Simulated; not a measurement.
Bi₂Pd (space group C2/m)

```
CELL_PARAMETERS angstrom
      4.25149     0.00000     0.00000
     -0.00343     5.64631     0.00000
     -2.12239    -1.39062     6.19418
ATOMIC_POSITIONS crystal
  Bi 0.15672 0.31575 0.31249
  Bi 0.84328 0.68425 0.68751
  Bi 0.57343 0.79258 0.14655
  Bi 0.42657 0.20742 0.85345
  Pd 0.22402 0.83158 0.44827
  Pd 0.77598 0.16842 0.55173
```

The slice is a (100) plane (indices of the conventional cell) through the point (0.776, 0.168, 0.552) (fractional), spanned by u = [100] and v = [010] in vectors of this cell: u (4.25 Å) and v (5.65 Å, at 90° to u). It covers one period; positions are fractions (u, v).

Computed with PBEsol (plane waves to 420 eV, PAW, scalar-relativistic). k mesh 12×9×8. These are valence fields of a PAW run, semicore shells included where kept as valence: close to a nucleus they are smooth pseudo fields. Bi2Pd is run without spin polarisation. Bi2Pd was relaxed with its symmetry unable to fall. Spin-orbit coupling is left out, though Bi is heavy. The relaxation of Bi2Pd began in P-1 and ended in this group.

Three fields on this plane, each scaled to ten steps between its own extremes (0 low, 9 high; the total valence density on a logarithmic scale, the potential cut 8 eV below its top; x marks points blanked near nuclei; v = 0 in the bottom row):

Map A
```
|xxxxx589999985xxxx|
|xxxx16898889861xxx|
|xxx057876667875xxx|
|xx157764101467750x|
|5568873xxxxx378865|
|7888850xxxxx058888|
|778874xxxxxxx47887|
|446663xxxxxxx36664|
|0024540xxxxx045420|
|0001453xxxxx354100|
|xx003554212455300x|
|xxx0267776777620xx|
|xxx0268999998620xx|
|xx004789999987300x|
|000257999999975200|
|002578999899987520|
|456789988888998765|
|667899887778899876|
|456889877677898865|
|xx057888777888751x|
|xxxx578877788750xx|
|xxxx16888888861xxx|
|xxxxx589999985xxxx|
|xxxxx589999985xxxx|
```

Map B
```
|xxxxx532111235xxxx|
|xxxx85322222358xxx|
|xxx964444544446xxx|
|xx864456898654468x|
|6544457xxxxx754445|
|3333469xxxxx964333|
|333346xxxxxxx64333|
|444447xxxxxxx74444|
|6655569xxxxx965556|
|9876567xxxxx765678|
|xx975556888655679x|
|xxx8544444444458xx|
|xxx7532222222357xx|
|xx964210000112469x|
|987531000000013578|
|665321000000012356|
|443210000000001234|
|443211000000011234|
|665321111111112356|
|xx864211111112468x|
|xxxx632111112369xx|
|xxxx85211111258xxx|
|xxxxx531111135xxxx|
|xxxxx631111136xxxx|
```

Map C
```
|xxxxx111000111xxxx|
|xxxx30110001103xxx|
|xxx401100000110xxx|
|xx301101232101103x|
|0001101xxxxx101100|
|0112103xxxxx301211|
|233321xxxxxxx12333|
|556531xxxxxxx13565|
|6677524xxxxx425776|
|9987743xxxxx357789|
|xx988732343237889x|
|xxx8885211125888xx|
|xxx8875322235788xx|
|xx987643222346789x|
|998764222222246789|
|777642111111124677|
|776542111111124567|
|555443222222234455|
|222344332223444322|
|xx323443222344323x|
|xxxx234321234325xx|
|xxxx42321112324xxx|
|xxxxx122101221xxxx|
|xxxxx111101111xxxx|
```

Assign the maps to these fields: electron localisation function (ELF); valence electron density; electrostatic potential energy of an electron, from the cell's mean.

A is the electrostatic potential energy of an electron, from the cell's mean; B is the valence electron density; C is the electron localisation function (ELF).
